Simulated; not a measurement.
Task: SiO$_{2}$ in space group Fd-3m (No. 227; Si on 8a, O on 16c) is relaxed with r²SCAN (plane waves, PAW). What lattice parameters of the conventional cell result?

Result: a = 7.401 Å.

Task: Is it a metal or does it have a gap at this level?

Result: A gap of 6.05 eV.

This is a known high-temperature phase of the composition, computed here at zero pressure and temperature. The cell was relaxed with r²SCAN under the symmetry of its start. At this level the phase is dynamically unstable (imaginary phonons).

Potentials: the later of the program's two PAW sets.
